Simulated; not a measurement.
LaBr₂: reading a single point

```xyz
6
Lattice="2.0639 3.5747 0.0000 -2.0639 3.5747 0.0000 0.0000 0.0000 13.9982" Properties=species:S:1:pos:R:3 pbc="T T T"
La    0.0000    0.0000    3.4995
La    0.0000    0.0000   10.4986
Br   -0.0002    2.3833    5.4691
Br   -0.0002    4.7662   12.4682
Br   -0.0002    2.3833    1.5300
Br    0.0000    4.7666    8.5291
```

Level: PBE, no spin polarisation; 420 eV; 9×9×3 Γ-centred mesh; fermi-dirac occupations (width 0.1 eV); the program, fixed geometry.

Question: Which element gives electrons and which takes them?

Answer: Bader charges in e: La +1.40, Br -0.70. In the mean La gives up most and Br takes most.

Question: Is the cell too large or too small?

Answer: The pressure is -0.4 GPa (compression positive), so with the atoms held at these fractions the cell is close to zero pressure.

Question: What is the formation energy?

Answer: -1.74 eV an atom against the elements' usual phases (free molecules for gases, crystals otherwise, with no correction for O₂ or N₂), so it is bound against them; other compounds may still compete. Relaxing would lower it.

Question: Which atom feels the largest force, and which way?

Answer: The largest is on Br3 (and as large on other atoms): 0.37 eV/Å, components (0.00, 0.00, -0.37). It makes 50° with the line to a nearest neighbour, La1 at 3.09 Å.

Question: Is there a gap?

Answer: It is a metal, with about 7.7 states/eV a cell as the mean within 0.25 eV of the Fermi level, mostly La d (73 %).

Question: What do density and ELF say about some of the short contacts?

Answer: La–Br at 3.09 Å: least valence density 0.20 e/Å³ and ELF 0.19 there. Both are smooth PAW fields, read partly inside the augmentation spheres.

Origin: a database entry at a rescaled volume. Caveats: many states at the Fermi level without spin polarisation, so a magnetic state may lie lower; f levels without a U or exact exchange are poorly placed.

The run behind this (6 atoms in its input) took 30 s (wall time) on one thread (processor not recorded). The program was a development build.
